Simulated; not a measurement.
In3SbTe2 (space group Immm)

```xyz
6
Lattice="-2.2030 3.1049 6.6231 2.2030 -3.1049 6.6231 2.2030 3.1049 -6.6231" Properties=species:S:1:pos:R:3 pbc="T T T"
In     0.0000     0.0000     0.0000
In     0.0000     0.0000     8.7319
In     0.0000     0.0000     4.5143
Sb     0.0000     3.1049     0.0000
Te     2.2030     0.0000     2.2814
Te     0.0000     3.1049     4.3416
```

The slice is a (001) plane (indices of the conventional cell) through the point (0.341, 0.341, 0.000) (fractional), spanned by u = [011] and v = [101] in vectors of this cell: u (4.41 Å) and v (6.21 Å, at 90° to u). It covers one period; positions are fractions (u, v).

Computed with PBE (plane waves to 420 eV, PAW, scalar-relativistic). k mesh 13×13×13. These are valence fields of a PAW run, semicore shells included where kept as valence: close to a nucleus they are smooth pseudo fields. In3SbTe2 was relaxed with its symmetry unable to fall. Spin-orbit coupling is left out, though Sb and Te are heavy. This structure of In3SbTe2 comes from the Materials Project and wasn't matched to a measured cell, so whether it has been observed is unchecked.

### Question
Predict the map of the electron localisation function (ELF) on the slice.

### Answer
```
|xxx343332111233343xx|
|xx24333211011233342x|
|23443332100012333443|
|44333321000001233334|
|33333210000000123333|
|44433210000000123344|
|76654210000000124566|
|99986421000001246899|
|99999742000002479999|
|77889963100013699887|
|55678985200025898765|
|x1468996310136998641|
|xx15799731013799751x|
|xxx578973101379875xx|
|xx15799731013799751x|
|x1468996310136998641|
|55678985200025898765|
|77889963100013699887|
|99999742000002479999|
|99986421000001246899|
|76654210000000124566|
|44433210000000123344|
|33333210000000123333|
|44333321000001233334|
|23443332100012333443|
|xx24333211011233342x|
|xxx343332111233343xx|
|xxx243332111233342xx|
```
Scale: ten equal steps from 0.02 (start of '0') to 0.65 (end of '9'), in the order '0123456789'. Values: electron localisation function (ELF). The map has 20 points along u (one character each, u = 0 at the left) and 28 along v (v = 0 in the bottom row). Points within 0.5 Å of a nucleus are blanked (x), as the pseudised field means little there.
